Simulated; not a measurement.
How the vibrations of HgPt change with volume

Method: DFT PBEsol, scalar-relativistic, plane waves, PAW. Cutoff 420 eV, 14×14×12 k-points (Γ-centred), Fermi-Dirac smearing of 0.15 eV. No spin polarisation. Phonons by linear response, acoustic sum rule imposed.

Equilibrium structure at this level:
```xyz
2
Lattice="2.9704 0.0000 0.0000 0.0000 2.9704 0.0000 0.0000 0.0000 3.8912" Properties=species:S:1:pos:R:3 pbc="T T T"
Hg    0.0000    0.0000    0.0000
Pt    1.4852    1.4852    1.9456
```

In a metal, frequencies depend on the k mesh and the smearing, soft modes most. Spin–orbit coupling is left out, which can shift energies with elements as heavy as these.

Cells at 0.98 and 1.02 times the equilibrium volume were relaxed in shape and atoms as far as symmetry leaves them free; γ = −d ln ν / d ln V, modes matched by rank.

Question: Give the optical frequencies at Γ (cm⁻¹) at the three volumes and the mode Grüneisen parameters.

Answer:
```tsv
0.98 V	V	1.02 V	γ	degeneracy
107	101	94	3.16	2
160	151	143	2.89	1
```

Question: What pressures hold the two strained cells, and what bulk modulus follows?

Answer: 3.79 GPa at 0.98 V and -3.32 GPa at 1.02 V, so B = −dP/d ln V ≈ 178 GPa.

Wall-clock times, where recorded: PBEsol fixed-volume relaxation (2 runs, 2 atoms), 17 to 21 s each; PBEsol cell relaxation (2 atoms), 37 s; PBEsol phonon run (3 runs), 1.7 to 1.8 min each. They ran on one thread of Arm Neoverse V2. The times give a sense of scale, and aren't a controlled comparison. The hosts were shared, and the program was a development build.
